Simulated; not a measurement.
**Fields on a plane of C (space group P6/mmm)**

```
C
1.0
    2.44481     0.00000     0.00000
   -1.22241     2.11727     0.00000
    0.00000     0.00000    20.08256
C
2
Direct
  0.66667   0.33333   0.00000
  0.33333   0.66667   0.00000
```

The slice is a (0001) plane (indices of the conventional cell) through the point (0.333, 0.667, 0.000) (fractional), spanned by u = [110] and v = [1 -1 0] in vectors of this cell: u (2.44 Å) and v (4.23 Å, at 90° to u). It covers one period; positions are fractions (u, v).

Atoms on it: C at (0.00, 0.33); C at (0.50, 0.83); C at (0.00, 0.00); C at (0.50, 0.50).

These are LDA (plane waves to 420 eV, PAW, scalar-relativistic) values and carry that method's errors. k mesh 15×15×2. These are valence fields of a PAW run, semicore shells included where kept as valence: close to a nucleus they are smooth pseudo fields. C was relaxed with its symmetry unable to fall. This structure is graphene, a single flat sheet of carbon, repeated every 20.08 Å along c with vacuum between the sheets.

```
|@@@@@%%%@@@@|
|%@@@@@@@@@@@|
|##%@@@@@@@%#|
|=+*#%@@@%#*+|
|::=*%@@@%*=:|
| .-+#@@@#+-.|
|  :+#@@@#+: |
|.:-*%@@@%*-:|
|-=+#%@@@%#+=|
|**#%@@@@@%#*|
|%%@@@@@@@@@%|
|@@@@@@%@@@@@|
|@@@@%###%@@@|
|@@%#*+=+*#%@|
|@@%*=:::=*%@|
|@@#+-. .-+#@|
|@@#+:   :+#@|
|@@%*-:.:-*%@|
|@@%#+=-=+#%@|
|@@@%#***#%@@|
```
Scale: ten equal steps from -0.78 (start of ' ') to 0.34 (end of '@'), in the order ' .:-=+*#%@'. Values: log₁₀ of the valence density in e/Å³. The map has 12 points along u (one character each, u = 0 at the left) and 20 along v (v = 0 in the bottom row). The scale is logarithmic, as a density can span decades between atoms and voids.

```tsv
v \ u	0.00	0.17	0.33	0.50	0.67	0.83
0.90	0.45	0.90	0.87	x	0.87	0.90
0.80	0.40	0.65	0.49	x	0.49	0.65
0.70	0.05	0.24	0.76	0.92	0.76	0.24
0.60	0.10	0.31	0.66	0.76	0.66	0.31
0.50	0.53	0.80	0.59	x	0.59	0.80
0.40	x	0.87	0.90	0.45	0.90	0.87
0.30	x	0.49	0.65	0.40	0.65	0.49
0.20	0.92	0.76	0.24	0.05	0.24	0.76
0.10	0.76	0.66	0.31	0.10	0.31	0.66
0.00	x	0.59	0.80	0.53	0.80	0.59
```

Values: electron localisation function (ELF). Points within 0.3 Å of a nucleus are blanked (x), as the pseudised field means little there.

* **Density on the C–C line (1.41 Å) at its midpoint**: 2.06 e/Å³
* **ELF at that point**: 0.94
* **ELF maximum in the middle third of the C–C line**: 0.94, 0.7 Å from C
